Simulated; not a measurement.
# AgAt (space group F-43m, from a cell of AgI)

The computed numbers are results of PBE, scalar-relativistic (no spin polarisation) in a plane-wave PAW code at 600 eV, Γ-centred 8×8×8 mesh, 0.05 eV Gaussian smearing. The datasets are the program's generated set soft_2.

```yaml
crystal:
  lattice:
    - [0.00000, 3.40870, 3.40870]
    - [3.40870, 0.00000, 3.40870]
    - [3.40870, 3.40870, 0.00000]
  atoms:
    - { symbol: Ag, position: [0.00000, 0.00000, 0.00000] }
    - { symbol: At, position: [0.75000, 0.75000, 0.75000] }
```

The structure was built from a prototype; whether the compound forms in it isn't claimed.

The cell is relaxed to zero pressure at this level.

The cell has space group F-43m (read at 0.01 Å). In it the stress is 0.00, 0.00, 0.00, 0.00, 0.00, 0.00 GPa and the largest force component 0.000 eV/Å. Each change below starts from this cell, without further relaxation. Stress is in GPa, positive in compression, in the order xx, yy, zz, yz, xz, xy; energies are counted from the cell above.

Task: What happens when atom 1 (Ag) is moved by 0.08 Å along y?

Result: The energy changes by 5.8 meV per cell, and the force on it along the shift is -0.145 eV/Å (−F/u = 1.81 eV/Å²). Stress: 0.07, 0.03, 0.07, 0.00, -0.49, 0.00. The gap on the mesh goes from 0.50 eV to 0.48 eV.
```tsv
atom	Fx (eV/Å)	Fy	Fz
Ag1	0.000	-0.145	0.000
At2	0.000	0.145	0.000
```
In a harmonic crystal the energy would rise by −½F·u = ½ × 1.81 × 0.08² eV = 5.8 meV, which matches.

Task: What happens when atom 2 (At) is moved by 0.05 Å along x?

Result: The energy changes by 2.3 meV per cell, and the force on it along the shift is -0.090 eV/Å (−F/u = 1.81 eV/Å²). Stress: 0.01, 0.03, 0.03, 0.30, 0.00, 0.00. The gap on the mesh goes from 0.50 eV to 0.48 eV.
```tsv
atom	Fx (eV/Å)	Fy	Fz
Ag1	0.090	0.000	0.000
At2	-0.090	0.000	0.000
```
In a harmonic crystal the energy would rise by −½F·u = ½ × 1.81 × 0.05² eV = 2.3 meV, which matches.

Task: A single strain component, atoms carried along, gave the stress 0.02, 0.02, 0.02, 0.00, 0.36, 0.00. Which component, and about how large?

Result: An engineering strain of -2 % in xz; the energy changes by 1.8 meV per cell.

Task: What stress follows from an engineering strain of 3 % in xz, atoms carried along?

Result: 0.04, 0.03, 0.04, 0.00, -0.55, 0.00 GPa; the energy changes by 4.1 meV per cell. The gap on the mesh goes from 0.50 eV to 0.46 eV.
| atom | Fx (eV/Å) | Fy | Fz |
| --- | --- | --- | --- |
| Ag1 | 0.000 | -0.090 | 0.000 |
| At2 | 0.000 | 0.090 | 0.000 |
The change of the stress over the strain gives a clamped-atom stiffness of about 18.2 GPa for this component.
In a harmonic crystal the energy would rise by V(½Cε² − σ₀ε), with σ₀ the stress of the unstrained cell, = 4.1 meV, which matches.

Task: All atoms and the cell are disturbed at random:
```
CELL_PARAMETERS angstrom
0.04000 3.42414 3.40154
3.44315 -0.02094 3.46248
3.43532 3.47725 -0.01310
ATOMIC_POSITIONS crystal
Ag 0.01556 0.99984 0.98965
At 0.73444 0.75016 0.76035
```
Give the energy change, the stress and the forces.

Result: 33.9 meV per cell; stress -0.25, -0.28, -0.32, 0.85, -0.66, -0.81 GPa. The gap on the mesh goes from 0.50 eV to 0.55 eV.
| atom | Fx (eV/Å) | Fy | Fz |
| --- | --- | --- | --- |
| Ag1 | 0.225 | -0.190 | -0.243 |
| At2 | -0.225 | 0.190 | 0.243 |

Task: All atoms and the cell are disturbed at random:
```
CELL_PARAMETERS angstrom
0.03319 3.42357 3.43103
3.36629 0.02257 3.44164
3.34335 3.41123 0.04552
ATOMIC_POSITIONS crystal
Ag 0.01295 0.99338 0.98014
At 0.73705 0.75662 0.76986
```
Give the energy change, the stress and the forces.

Result: 29.8 meV per cell; stress 0.66, 0.78, 0.75, 1.03, -0.13, -0.31 GPa. The gap on the mesh goes from 0.50 eV to 0.47 eV.
```
atom  Fx (eV/Å)      Fy      Fz
 Ag1      0.303  -0.019  -0.078
 At2     -0.303   0.018   0.078
```

Spin–orbit coupling, which matters for such heavy elements, is left out. The cutoff lies a little under the one recommended for one of the datasets.

Cost: 7 timed runs behind this (PBE single point; inputs of 2 atoms) took 21 to 60 s of wall time each (median 28 s), on 2 threads of Arm Neoverse N1. Launch command: `dft run input.yaml --threads 2 --pin off --max-ram 3072MiB --backend cpu --events-out ev --progress --plain --runs-dir out`. The hosts were shared with other jobs. The program was a development build.
